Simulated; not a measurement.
The relaxed structure here is a generated cell of Be: the first start was made by placing the elements on the sites of a structure type, and the end was not matched to a known phase here, so it may be hypothetical. Known forms of Be include space group No. 194.

A relaxed structure of Be. Level of theory: PBE (plane waves to 420 eV, PAW, scalar-relativistic).

```cif
data_Be2
_chemical_formula_sum 'Be2'
_space_group_name_H-M_alt 'P 1'
_space_group_IT_number 1
_cell_length_a 3.46303
_cell_length_b 3.46303
_cell_length_c 3.46303
_cell_angle_alpha 60.000
_cell_angle_beta 60.000
_cell_angle_gamma 60.000
loop_
_space_group_symop_operation_xyz
  'x, y, z'
loop_
_atom_site_label
_atom_site_type_symbol
_atom_site_fract_x
_atom_site_fract_y
_atom_site_fract_z
_atom_site_occupancy
Be1 Be 0.75000 0.75000 0.75000 1
Be2 Be 0.50000 0.50000 0.50000 1
```

**Question.** Determine the symmetry and give the standard cell with its independent sites.

**Answer.** Space group Fd-3m, origin choice 1 (No. 227); a = 4.897 Å, b = 4.897 Å, c = 4.897 Å, α = 90.00°, β = 90.00°, γ = 90.00°

| atom | site | symmetry | x | y | z |
|---|---|---|---|---|---|
| Be | 8a | -43m | 0.0000 | 0.0000 | 0.0000 |

This is the diamond type.

**Question.** Give the shortest distances between elements (the closest pairs, up to four, under 3.6 Å).

**Answer.** Be–Be 2.12 Å.

```json
{
  "volume_per_atom": "14.68 Å³",
  "band_gap": "zero (metallic)",
  "Density of states at the Fermi level": "about 0.58 states/eV/atom (0.05 eV Fermi–Dirac broadening, 16×16×16 k-mesh)"
}
```

No spin polarisation in the result.

The run could not lose the symmetry of its start: the end is stationary, and may be a saddle point rather than a minimum.

All atoms sit on sites fixed by symmetry, so only the cell could relax.
